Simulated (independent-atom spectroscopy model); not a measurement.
# SmSi₂Ir₂: X-ray fluorescence

Material: SmSi₂Ir₂, density 11.869 g/cm³ (from a cell in the Crystallography Open Database). Calculated with the Sherman equation for a thick sample under monochromatic light: primary fluorescence only, ideal detector. Only a fixed set of main lines is modelled (Kα, Kβ; from Sc Lℓ, Lη, Lα, Lβ1-4,6,15, Lγ1-3; from Gd Mα and Mβ, which are rough), and Siegbahn partners within 80 eV are merged at their weighted mean. Lines under 1 keV or 0.3 % are left out.

Conditions: 20.216 keV photons, incidence 45°, take-off 45° from the surface.

| energy (keV) | assignment | relative intensity | depth (μm) |
| --- | --- | --- | --- |
| 1.979 | Ir Mα1,2 | 1.9 | 0.33 |
| 2.052 | Ir Mβ | 0.80 | 0.32 |
| 5.633 | Sm Lα1,2 | 5.1 | 1.4 |
| 6.196 | Sm Lβ4 | 0.76 | 1.7 |
| 6.206 | Sm Lβ1 | 3.8 | 1.7 |
| 6.317 | Sm Lβ3 | 1.2 | 1.7 |
| 6.587 | Sm Lβ2,15 | 1.2 | 1.9 |
| 7.183 | Sm Lγ1 | 0.72 | 1.9 |
| 7.482 | Sm Lγ2,3 | 0.49 | 1.8 |
| 8.041 | Ir Lℓ | 3.7 | 2.0 |
| 9.167 | Ir Lα1,2 | 100.0 | 2.6 |
| 9.650 | Ir Lη | 1.7 | 2.9 |
| 10.510 | Ir Lβ4 | 10.7 | 3.4 |
| 10.525 | Ir Lβ6 | 1.5 | 3.4 |
| 10.708 | Ir Lβ1 | 77.6 | 3.5 |
| 10.868 | Ir Lβ3 | 13.6 | 3.6 |
| 10.919 | Ir Lβ2,15 | 25.1 | 3.6 |
| 12.513 | Ir Lγ1 | 13.4 | 3.1 |
| 12.841 | Ir Lγ2 | 2.2 | 2.7 |
| 12.924 | Ir Lγ3 | 2.8 | 2.8 |

The depth is the 1/e sampling depth of each line in this geometry.

**Question.** How do the shares of the listed intensity compare with the atomic fractions?

**Answer.** Ir: 95.1 % of the intensity, 40.0 % of the atoms; Sm: 4.9 % of the intensity, 20.0 % of the atoms. Excitation, fluorescence yield and absorption in the matrix differ from line to line. No peak is listed for Si (not excited, outside the range or under the cut).
